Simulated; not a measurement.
A 6-atom cell of CsTlO (C2/m) from a materials database, relaxed with r2SCAN, was run in a PAW code under altered settings. All numbers are computed, without spin polarisation but where a row says otherwise.

```xyz
6
Lattice="7.1414 -1.8920 -0.0039 7.1414 1.8920 -0.0039 -1.8636 0.0000 6.3449" Properties=species:S:1:pos:R:3 pbc="T T T"
Cs    1.1054    0.0000    2.1720
Cs   11.3138    0.0000    4.1651
Tl    4.7324    0.0000    0.8929
Tl    7.6868    0.0000    5.4442
O    10.3558    0.0000    1.2842
O     2.0634    0.0000    5.0529
```

The base run's other keys:
```yaml
kpoints:
  mp_grid: { grid: [4, 4, 2] }
hamiltonian:
  xc: hse06
scf:
  occupations: { method: fixed }
  n_extra_bands: 5
```

It takes 16 iterations with 3357 plane waves at 420 eV and 14 k points, and leaves a mean stress of +0.15 GPa. The gap over this mesh is 2.375 eV. It ran on 4 threads of Intel(R) Xeon(R) Platinum 8375C CPU @ 2.90GHz (Ice Lake) (shared host).

Outcomes, with energy and stress as changes against the base:
```csv
setting,outcome,ΔF (meV/atom),Δ mean stress (GPa),gap on the mesh (eV),iterations,wall time
"PBE hybrid, exx coeff 1.0, omega 0.2078 1/Å",converged,–,-3.9,4.871,28,79 s
scf.occupations: methfessel_paxton 0.5,"converged, warned",0.0,0.0,2.375,16,59 s
```
A dash marks a value that wasn't obtained or can't be compared. Stress is positive in compression. The base took 57 s. The base's mesh is coarse for a hybrid, so its own values aren't converged.

- PBE hybrid, exx coeff 1.0, omega 0.2078 1/Å. That is 100 % exact exchange, screened with ω = 0.2078 1/Å, against HSE06's 25 % screened at 0.208 1/Å. The mean stress moves by -3.9 GPa and the gap on the mesh by +2.496 eV (to 4.871). Totals of different functionals aren't comparable.
- scf.occupations: methfessel_paxton 0.5. Energy, stress and gap stay within 1 meV an atom, 0.1 GPa and 0.005 eV of the base. The term −TS is +0.3 meV an atom, of a sign that arises since this scheme's broadening is partly negative. Warned: smearing energy in gap.

Within 1 meV an atom, 0.1 GPa and 0.005 eV of the base stay: scf.occupations: methfessel_paxton 0.5.

Spin-orbit coupling is left out; in compounds of Pb, Bi, Tl or Hg it can lower a gap by up to about 1 eV, split its edges or invert the bands.

The program warns that its thresholds are loose for a hybrid's stress.

The meshes of the hybrids are coarse, so their gaps aren't converged to the digits shown.
